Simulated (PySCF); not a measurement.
C3H4BFO2 (SMILES FB1C=COCO1): properties at several levels of theory

```json
[
 {"quantity": "dipole moment", "value": "2.68 D", "level": "HF/def2-TZVP, PySCF", "conditions": "[1]"},
 {"quantity": "dipole moment", "value": "2.32 D", "level": "PBE/def2-TZVP, PySCF", "conditions": "[1]"},
 {"quantity": "highest occupied level", "value": "-10.09 eV", "level": "HF/def2-TZVP, PySCF", "conditions": "[1]"},
 {"quantity": "highest occupied level", "value": "-6.21 eV", "level": "PBE/def2-TZVP, PySCF", "conditions": "[1]"},
 {"quantity": "mean static polarisability", "value": "48.2 bohr³", "level": "HF/def2-TZVP, PySCF", "conditions": "[1]"},
 {"quantity": "mean static polarisability", "value": "53.7 bohr³", "level": "PBE/def2-TZVP, PySCF", "conditions": "[1]"},
 {"quantity": "orbital gap", "value": "12.99 eV", "level": "HF/def2-TZVP, PySCF", "conditions": "[1]"},
 {"quantity": "orbital gap", "value": "4.37 eV", "level": "PBE/def2-TZVP, PySCF", "conditions": "[1]"}
]
```

[1] gas phase, geometry PBE0-D3(BJ)/def2-SVP.

Levels differ between rows, so values are not all on one footing.
